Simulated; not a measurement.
Infrared lines of transverse zone-centre modes from the unnamed program at the LDA level (PAW):

ω (cm⁻¹): 177 (m), 240 (m), 311 (vs), 499 (w)

**Question.** Which compound is it?
A. LaSb, rock salt
B. LiF, rock salt
C. LaOF, P4/nmm (La on 2c, O on 2b, F on 2a)
D. OsO2, rutile

**Answer.** C, LaOF, P4/nmm (La on 2c, O on 2b, F on 2a)

The first step of the workflow began from a Materials Project structure, measured or hypothetical; the Crystallography Open Database copy checked does not list it. COD files the formula under space group No. 166, so this cell is another polymorph or a model. Its standing as an ambient phase is unchecked. The cell was relaxed with LDA under the symmetry of its start; phonons on a q-mesh show no instability. Scalar-relativistic: spin–orbit coupling is off unless named, which matters more the heavier the elements.

Potentials: the later of the program's two PAW sets.
